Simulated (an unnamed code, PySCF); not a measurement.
**Question.** Name substances whose values fall in all of these windows: orbital gap 11 to 17 eV (HF/def2-TZVP, PySCF); atomisation energy 950 to 1300 kcal/mol (CCSD(T)/CBS(cc-pVTZ,cc-pVQZ) + [CCSDT(Q) - CCSD(T)]/cc-pVDZ + core + X2C, the unnamed code).

**Answer.** One answer among several that fit: 

```csv
substance,orbital gap,atomisation energy,conditions
C3H9N (SMILES CC(C)N),14.05 eV,1177.7 kcal/mol,"gas phase, geometry B3LYP-D3(BJ)/def2-SVP; electronic, to ground-state atoms. No spin-orbit coupling"
C3H6O (SMILES CC(C)=O),14.80 eV,980.4 kcal/mol,"gas phase, geometry B3LYP-D3(BJ)/def2-TZVP (gap at a C2v geometry with both methyls staggered against C=O, not a minimum; atomisation energy at a separate geometry); electronic, to ground-state atoms. No spin-orbit coupling"
```

Stability and synthesis are not judged here.
